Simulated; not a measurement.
Q: YPd$_{3}$ (Cu3Au type, space group No. 221) is relaxed with PBE (plane waves, PAW). What lattice parameters of the conventional cell result?

A: a = 4.128 Å.

Space group Pm-3m (Cu3Au type). The workflow started from an entry of the Crystallography Open Database (COD). Whether it is the stable phase at ambient conditions was not checked. Symmetry was held in the PBE relaxation; its stability against distortions is not shown here. No spin polarisation was allowed.

Potentials: the later of the program's two PAW sets.
